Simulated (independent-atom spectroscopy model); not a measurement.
## X-ray reflectivity of Cr / SiC

Calculated: specular X-ray reflectivity by Parratt recursion with Névot-Croce roughness and Henke factors; no beam divergence or background; θ is the grazing angle of incidence, not 2θ. Photon energy 8047.8 eV; layers from the top.

| layer | density (g/cm³) | thickness (nm) | roughness of its top (nm) |
| --- | --- | --- | --- |
| Cr | 6.69 | 4.44 | 0.84 |
| SiC | 3.21 | substrate | 0.92 |

| θ (°) | log₁₀ R |
| --- | --- |
| 0.1 | -0.03 |
| 0.15 | -0.04 |
| 0.2 | -0.07 |
| 0.25 | -0.12 |
| 0.3 | -0.52 |
| 0.35 | -0.76 |
| 0.4 | -0.96 |
| 0.45 | -1.16 |
| 0.5 | -1.35 |
| 0.55 | -1.55 |
| 0.6 | -1.75 |
| 0.65 | -1.97 |
| 0.7 | -2.19 |
| 0.75 | -2.43 |
| 0.8 | -2.68 |
| 0.85 | -2.96 |
| 0.9 | -3.26 |
| 0.95 | -3.57 |
| 1 | -3.87 |
| 1.05 | -4.11 |
| 1.1 | -4.25 |
| 1.15 | -4.29 |
| 1.2 | -4.30 |
| 1.25 | -4.32 |
| 1.3 | -4.36 |
| 1.35 | -4.43 |
| 1.4 | -4.52 |
| 1.45 | -4.63 |
| 1.5 | -4.76 |
| 1.55 | -4.91 |
| 1.6 | -5.08 |
| 1.65 | -5.26 |
| 1.7 | -5.47 |
| 1.75 | -5.69 |
| 1.8 | -5.93 |
| 1.85 | -6.18 |
| 1.9 | -6.43 |
| 1.95 | -6.67 |
| 2 | -6.88 |
| 2.05 | -7.05 |

The reflectivity stays below one half from 0.3° on. Away from its ends the grid shows no minima deeper than 0.02 in log₁₀ R, and log₁₀ R is -7.0 at 2.05°.
